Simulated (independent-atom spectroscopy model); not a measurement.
YbSiPt₂: ion backscattering

Material: YbSiPt₂, density 14.614 g/cm³ (from a cell in the Crystallography Open Database). Calculated for a thin film: kinematic factor at the mean atomic weight, Rutherford cross section in the laboratory frame with L'Ecuyer screening, area = atoms × cross section. Energy loss, isotope splitting and nuclear resonances are left out, resolution is ideal, and atoms about as light as the ion give no peak.

Conditions: 1 MeV ⁴He ions, scattering angle 165°.

| energy (keV) | assignment | relative intensity | kinematic factor | cross section (b/sr) |
| --- | --- | --- | --- | --- |
| 569 | Si | 1.6 | 0.5688 | 1.01 |
| 913 | Yb | 40.4 | 0.9131 | 25.5 |
| 922 | Pt | 100.0 | 0.9225 | 31.5 |

**Question.** How do the shares of the listed intensity compare with the atomic fractions?

**Answer.** Pt: 70.4 % of the intensity, 50.0 % of the atoms; Yb: 28.5 % of the intensity, 25.0 % of the atoms; Si: 1.1 % of the intensity, 25.0 % of the atoms. The Rutherford cross section grows roughly as Z².
